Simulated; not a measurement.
With PBEsol in a plane-wave PAW code, ZrN in the cubic phase (Pm-3m; Zr on 3c, N on 3d) relaxes to a = 4.432 Å. Zr has 4 nearest neighbours from 2.22 Å (square planar); N has 4 nearest neighbours from 2.22 Å (square planar). Its formation energy from the elements is -760 meV/atom, with no fitted shifts.

Electronic character: metallic (no gap). Gap from PBEsol with spin–orbit coupling: none (metallic).

An equation-of-state fit gives a bulk modulus of 187 GPa. The relaxed-ion elastic constants in GPa are C11 = 343, C12 = 111, C44 = 49.6. The elastic constants imply a Debye temperature near 468 K. The highest mode at Γ lies at 457 cm^-1.

The start of the workflow was typed in or built on a structure type; neither database checked (COD, Materials Project) lists it. It is not the phase usual at ambient conditions (space group No. 225). The cell was relaxed with PBEsol under the symmetry of its start; whether a distortion lowers the energy is not shown. The run is not spin-polarised. The volume moved by 17 % from the start of the relaxation. With an odd number of electrons in the cell and no spin polarisation, the count alone makes it a metal. As this level gives no gap, shear constants depend on the k-mesh and smearing (Fermi–Dirac, 0.1 eV here). As this level gives no gap, phonon frequencies hold no LO–TO term and depend on the k-mesh and smearing (Fermi–Dirac, 0.1 eV here). The references are the lowest solids computed at this level, not always the standard phases (solids in place of the gases). Scalar-relativistic: spin–orbit coupling is off unless named, which matters more the heavier the elements.

Potentials: the earlier of the program's two PAW sets. The files were generated under PBE; for other functionals the program regenerates the frozen cores, and for LDA and PBEsol the local potential too.
